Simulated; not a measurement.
**Notes on LiCN**

```yaml
crystal:
  lattice:
    - [6.49468, 0.00000, 0.00000]
    - [0.00000, 8.69610, 0.00000]
    - [0.00000, 0.00000, 3.71552]
  atoms:
    - { symbol: Li, position: [0.47100, 0.37400, 0.25000] }
    - { symbol: Li, position: [0.52900, 0.62600, 0.75000] }
    - { symbol: Li, position: [0.97100, 0.12600, 0.75000] }
    - { symbol: Li, position: [0.02900, 0.87400, 0.25000] }
    - { symbol: C, position: [0.26100, 0.19000, 0.25000] }
    - { symbol: C, position: [0.73900, 0.81000, 0.75000] }
    - { symbol: C, position: [0.76100, 0.31000, 0.75000] }
    - { symbol: C, position: [0.23900, 0.69000, 0.25000] }
    - { symbol: N, position: [0.14200, 0.09400, 0.25000] }
    - { symbol: N, position: [0.85800, 0.90600, 0.75000] }
    - { symbol: N, position: [0.64200, 0.40600, 0.75000] }
    - { symbol: N, position: [0.35800, 0.59400, 0.25000] }
```

Method: PBE, no spin polarisation; PAW, plane waves to 420 eV, 4×3×7 Γ-centred mesh, fermi-dirac occupations (width 0.1 eV), atoms fixed.

(1) Is there a gap, and of what kind?

(2) Is the cell too large or too small?

(3) Is it stable against the elements?

(4) What is the character of the valence top and the conduction bottom?

Origin: a database entry at a rescaled volume. Caveats: forces this large suggest misplaced atoms in the database entry; atoms or cell far from equilibrium.

Answers

(1) The gap is 5.76 eV, direct at the points sampled. A semilocal functional usually gives too small a gap.

(2) The pressure is 5.5 GPa (compression positive), so with the atoms held at these fractions the cell would first expand; the forces are large, so a full relaxation may end otherwise. The principal stresses 0.2, 7.5, 8.6 GPa differ, so its shape would change too.

(3) -0.23 eV an atom against the elements' usual phases (free molecules for gases, crystals otherwise, with no correction for O₂ or N₂), so it is bound against them; other compounds may still compete. Relaxing would lower it.

(4) Within 0.7 eV of the edges, the states project mainly on C p (42 %), C s (28 %) and N p (19 %) below the gap and on C p (53 %) and N p (29 %) above it.

Run time: the run behind this (12 atoms in its input) took 2 min of wall time on one thread (processor not recorded). The program was a development build.
